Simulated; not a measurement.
# Property card for NbP

NbP:
```xyz
4
Lattice="-1.6602 1.6602 5.6442 1.6602 -1.6602 5.6442 1.6602 1.6602 -5.6442" Properties=species:S:1:pos:R:3 pbc="T T T"
Nb     0.0000     0.0000     0.0022
Nb     0.0000     1.6602     2.8243
P      0.0000     0.0000     6.5748
P      1.6602     0.0000     3.7527
```

Space group I4_1md (No. 109); conventional cell a = 3.320 Å, b = 3.320 Å, c = 11.288 Å, α = 90.00°, β = 90.00°, γ = 90.00°.

Method: PBEsol in a plane-wave PAW code. The cell and atoms are relaxed at this level. Other levels are named where they apply.

### Cell and energy

- Volume per atom = 15.56 Å³
- Density = 6.61 g/cm³
- Formation energy from the elements (no fitted shifts) = -1.11 eV/atom

### Electronic structure

- Electronic character: no gap, with almost no states at the Fermi level (zero-gap or semimetallic)
- Density of states at the Fermi level: 0.02 states/eV per atom (mean over ±0.08 eV)
- Gap with spin–orbit coupling: none (metallic)

### Mechanics

Bulk modulus (Birch–Murnaghan fit): 200 GPa
Pressure derivative B′: 4.1

### Phonons

- Highest zone-centre frequency = 390 cm⁻¹
- Zone-centre stability = no imaginary mode at Γ

The PBEsol relaxation kept the symmetry of its start. The run is not spin-polarised. A small band overlap can be real or an error of a semilocal functional. As this level gives no gap, phonon frequencies hold no LO–TO term and depend on the k-mesh and smearing (Fermi–Dirac, 0.1 eV here). The references are the lowest solids computed at this level, not always the standard phases. Spin–orbit coupling is left out wherever it is not named.

Potentials: the earlier of the program's two PAW sets. The files were generated under PBE; for other functionals the program regenerates the frozen cores, and for LDA and PBEsol the local potential too.
